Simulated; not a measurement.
# Fe₂GeO₃: start and end of a relaxation

Recipe of this trial structure of Fe₂GeO₃: random cell by space group and Wyckoff sites (P6/mmm, No. 191). Lengths were set from tabulated atomic sizes, so they are only a guess.

start.cif

```cif
data_structure
_symmetry_space_group_name_H-M 'P6/mmm'
_symmetry_Int_Tables_number 191
_cell_length_a 4.1343
_cell_length_b 4.1343
_cell_length_c 5.5149
_cell_angle_alpha 90.000
_cell_angle_beta 90.000
_cell_angle_gamma 120.000
_cell_volume 81.64
loop_
_atom_site_label
_atom_site_type_symbol
_atom_site_symmetry_multiplicity
_atom_site_Wyckoff_symbol
_atom_site_fract_x
_atom_site_fract_y
_atom_site_fract_z
_atom_site_occupancy
Fe1 Fe 2 c 0.33333 0.66667 0.00000 1
Ge1 Ge 1 b 0.00000 0.00000 0.50000 1
O1 O 3 g 0.50000 0.00000 0.50000 1
```

All numbers below come from an electronic-structure code, DFT PBE, scalar-relativistic, plane waves, PAW. Cutoff 420 eV, Gaussian smearing, Γ-centred meshes. Cell and atoms relax first on a coarse mesh, the cell is then made exact in the group found at 0.06 to 0.08 Å, and last on a converged mesh; the steps can't lower the symmetry of their start. Collinear spin, starting moments Fe 4.0 (×2) μB.

end.cif

```cif
data_structure
_symmetry_space_group_name_H-M 'P6/mmm'
_symmetry_Int_Tables_number 191
_cell_length_a 5.3594
_cell_length_b 5.3594
_cell_length_c 2.8028
_cell_angle_alpha 90.000
_cell_angle_beta 90.000
_cell_angle_gamma 120.000
_cell_volume 69.72
loop_
_atom_site_label
_atom_site_type_symbol
_atom_site_symmetry_multiplicity
_atom_site_Wyckoff_symbol
_atom_site_fract_x
_atom_site_fract_y
_atom_site_fract_z
_atom_site_occupancy
Fe1 Fe 2 c 0.33333 0.66667 0.00000 1
Ge1 Ge 1 b 0.00000 0.00000 0.50000 1
O1 O 3 g 0.50000 0.00000 0.50000 1
```

The symmetry stays P6/mmm (No. 191). The volume per atom shrinks by 14.6 %, from 13.6 to 11.6 Å³. The shortest distance goes from 2.07 Å (Ge–O and O–O) to 2.09 Å (Fe–O). The ratio c/a of the conventional cell changes by a factor of 0.39.

For Fe₂GeO₃, the volume per atom is 11.62 Å³, the density is 5.53 g/cm³ and the gap on the 6×6×12 mesh of the 6-atom cell is 0 eV (a metal). The net moment per atom is 1.42 μB. The moment by site is Fe 3.5 (×2); O 0.3 (×3) μB.

The last run used collinear spin and Gaussian smearing of 0.10 eV. In such compounds of Fe a zero gap at this level may well be an artefact, since no Hubbard U is applied. Another magnetic order may lie lower. Symmetry constrained the relaxation, so the result can be a saddle point. Site moments count only spheres around the atoms; the net moment includes the space between them.

Time and hardware: 3 of the runs behind this (inputs of 6 atoms; 1 unconverged or failed) lasted 63 to 84 s of wall time each, on one thread of AMD EPYC 7R13 (Zen 3). Launch command: `dft run input.yaml --threads 1 --pin off --max-ram 2560MiB --backend cpu --events-out ev --progress --plain --runs-dir out`. The hosts were shared, so the times are rough. The program was a development build.
